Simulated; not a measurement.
A starting guess for LiNbO$_{3}$:

```
CELL_PARAMETERS angstrom
      2.62710     1.51676     4.62530
     -2.62710     1.51676     4.62530
      0.00000    -3.03351     4.62530
ATOMIC_POSITIONS crystal
  Li 0.71250 0.71250 0.71250
  Li 0.21250 0.21250 0.21250
  Nb 0.98720 0.98720 0.98720
  Nb 0.48720 0.48720 0.48720
  O  0.63737 0.85907 0.25357
  O  0.85907 0.25357 0.63737
  O  0.25357 0.63737 0.85907
  O  0.75357 0.35907 0.13737
  O  0.35907 0.13737 0.75357
  O  0.13737 0.75357 0.35907
```

Task: What pressure and largest force component does the unnamed program at the r²SCAN level (PAW) find here?

Result: -3.6 GPa and 0.50 eV/Å.

Task: Cell and atoms are relaxed under the start's symmetry. What changes?

Result: The volume shrinks by 4.3 % and the energy changes by -19 meV/atom; space group R3c. Structure at the end of this first relaxation, on a 6×6×6 k-mesh:
```
CELL_PARAMETERS angstrom
      2.56866     1.48302     4.62883
     -2.56866     1.48302     4.62883
      0.00000    -2.96604     4.62883
ATOMIC_POSITIONS crystal
  Li 0.70223 0.70223 0.70223
  Li 0.20223 0.20223 0.20223
  Nb 0.98413 0.98413 0.98413
  Nb 0.48413 0.48413 0.48413
  O  0.62222 0.87650 0.26463
  O  0.87650 0.26463 0.62222
  O  0.26463 0.62222 0.87650
  O  0.76463 0.37650 0.12222
  O  0.37650 0.12222 0.76463
  O  0.12222 0.76463 0.37650
```

The r²SCAN relaxation kept the symmetry of its start. The run is not spin-polarised.

Potentials: the later of the program's two PAW sets.
